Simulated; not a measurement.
# Ba₄TiN₄, one structure, two calculations

Cell: a computed structure from the Materials Project (it need not be an observed phase), taken as it stands.

```cif
data_Ba4TiN4
_symmetry_space_group_name_H-M 'P-1'
_symmetry_Int_Tables_number 2
_cell_length_a 6.8161
_cell_length_b 6.9107
_cell_length_c 9.6890
_cell_angle_alpha 72.379
_cell_angle_beta 80.352
_cell_angle_gamma 66.141
loop_
_atom_site_label
_atom_site_type_symbol
_atom_site_symmetry_multiplicity
_atom_site_Wyckoff_symbol
_atom_site_fract_x
_atom_site_fract_y
_atom_site_fract_z
Ba1 Ba 2 i 0.7788 0.5756 0.1528
Ba3 Ba 2 i 0.7382 0.2256 0.9642
Ba5 Ba 2 i 0.7156 0.5032 0.5629
Ba7 Ba 2 i 0.2168 0.9683 0.6196
Ti Ti 2 i 0.7348 0.8399 0.7552
N11 N 2 i 0.9562 0.6914 0.6224
N13 N 2 i 0.9086 0.8136 0.9108
N15 N 2 i 0.5484 0.6706 0.8170
N17 N 2 i 0.4307 0.8600 0.3596
```

One atom of each set is listed.

First run. Computed with an electronic-structure code: DFT, PBE, plane waves and PAW, scalar-relativistic, 420 eV cutoff, Γ-centred 5×5×3 k-points, Fermi–Dirac smearing 0.02 eV.

```csv
site,V_zz (10²¹ V/m²),η
Ba1,14.38,0.38
Ba3,-19.10,0.19
Ba5,17.35,0.58
Ba7,18.48,0.52
Ti,-2.68,0.92
N11,1.65,0.96
N13,-1.82,0.93
N15,-1.58,0.66
N17,-2.74,0.19
```

Second run. The same atoms and settings, except that the functional is r2SCAN and the cutoff is 500 eV.

(1) Given the first result, estimate the second.

Results:

(1) 

| site | V_zz | η | change of V_zz |
| --- | --- | --- | --- |
| Ba1 | 14.86 | 0.35 | +0.48 |
| Ba3 | -19.83 | 0.22 | -0.73 |
| Ba5 | 17.69 | 0.59 | +0.34 |
| Ba7 | 19.35 | 0.52 | +0.87 |
| Ti | -2.61 | 0.96 | +0.07 |
| N11 | 1.69 | 0.84 | +0.04 |
| N13 | -1.84 | 0.97 | -0.02 |
| N15 | -1.60 | 0.71 | -0.02 |
| N17 | -2.81 | 0.20 | -0.07 |

The largest change of V_zz is on Ba7, from 18.48 to 19.35. In per cent, |V_zz| changes by +2 to +5 on Ba, -3 on Ti, +1 to +3 on N (all sites that start above 0.5).

Without spin–orbit coupling (the program notes it for Ba) the gradients can shift by some per cent, and by up to a factor of two, as the program warns.

Time and hardware: of two timed runs behind this (inputs of 18 atoms), the shorter needed 4.5 min of wall time and the longer 6.2 min, on 2 threads of Intel Xeon at 2.5 GHz (Skylake/Cascade Lake). Launch command: `dft run input.yaml --threads 2 --pin off --max-ram 5120MiB --backend cpu --events-out ev --progress --plain --runs-dir out`. The hosts were shared, so the times are rough. The program was a development build.
